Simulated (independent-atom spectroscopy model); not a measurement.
**LiZn₂Fe₉O₁₆: electron backscattering and penetration**

Material: LiZn₂Fe₉O₁₆, density 4.766 g/cm³ (from a DFT-relaxed cell). Monte Carlo simulation with 6000 electron tracks, free-atom Dirac elastic cross sections and the Joy-Luo stopping power; no straggling, secondaries or channelling.

Beam tilt 30° from the normal.

```
beam (keV)  backscatter coefficient  mean exit energy / beam energy  depth holding 99 % of tracks (nm)  median deposition depth (nm)  radius holding 90 % of exits (nm)
         3                     0.27                            0.67                                 81                            25                                 45
        15                     0.27                            0.67                               1100                           360                                680
        50                     0.27                            0.66                               8600                          2700                               5500
```

Run: 1.9 s of CPU time on 1 thread of Intel(R) Xeon(R) Processor @ 2.60GHz (shared host), peak memory 0.87 GiB.
